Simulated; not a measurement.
A starting guess for SiRu:

```xyz
8
Lattice="4.6987 0.0000 0.0000 0.0000 4.6987 0.0000 0.0000 0.0000 4.6987" Properties=species:S:1:pos:R:3 pbc="T T T"
Ru     0.6415     0.6415     0.6415
Ru     2.9908     1.7079     4.0573
Ru     4.0573     2.9908     1.7079
Ru     1.7079     4.0573     2.9908
Si     3.9582     3.9582     3.9582
Si     1.6088     3.0899     0.7405
Si     0.7405     1.6088     3.0899
Si     3.0899     0.7405     1.6088
```

Q: What pressure and largest force component does r²SCAN (plane waves, PAW) find here?

A: -1.9 GPa and 0.27 eV/Å.

Q: Cell and atoms are relaxed under the start's symmetry. What changes?

A: The volume grows by 0.4 % and the energy changes by -11 meV/atom; space group P2_13. Structure at the end of this first relaxation, on a coarse k-mesh:
```xyz
8
Lattice="4.7049 0.0000 0.0000 0.0000 4.7049 0.0000 0.0000 0.0000 4.7049" Properties=species:S:1:pos:R:3 pbc="T T T"
Ru     0.6090     0.6090     0.6090
Ru     2.9615     1.7434     4.0958
Ru     4.0958     2.9615     1.7434
Ru     1.7434     4.0958     2.9615
Si     3.9407     3.9407     3.9407
Si     1.5883     3.1166     0.7642
Si     0.7642     1.5883     3.1166
Si     3.1166     0.7642     1.5883
```

The cell was relaxed with r²SCAN under the symmetry of its start. No spin polarisation was allowed.

Potentials: the later of the program's two PAW sets.
